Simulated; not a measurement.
Ir3W (Cu3Au type, Pm-3m) at seven volumes, r²SCAN (plane waves, PAW), scaled uniformly. One row is withheld.

```
V (Å³/atom)  P (GPa)
-----------  -------
13.191             ?
13.626         26.96
14.061         12.31
14.495          0.00
14.930        -10.35
15.365        -19.03
15.800        -26.29
```

Question: Fit the shown pressures and predict the withheld one.

Answer: Third-order Birch–Murnaghan: P = (3/2)B₀(x^(7/2) − x^(5/2))[1 + (3/4)(B′ − 4)(x − 1)] with x = (V₀/V)^(2/3). Least squares on the six rows gives V₀ = 14.495 Å³/atom, B₀ = 375.6 GPa, B′ = 4.83. At V = 13.191, x = 1.0649 and P = 44.49 GPa. The run itself gave 44.35 GPa.

The cell is a constructed one: a structure type filled with these elements; neither database checked (COD, Materials Project) lists it. COD files the formula under space group No. 194. Whether it is the stable phase at ambient conditions was not checked. Symmetry was held in the r²SCAN relaxation; its stability against distortions is not shown here. The run is not spin-polarised. Spin–orbit coupling is left out wherever it is not named.

Potentials: the earlier of the program's two PAW sets. The files were generated under PBE; for other functionals the program regenerates the frozen cores, and for LDA and PBEsol the local potential too.
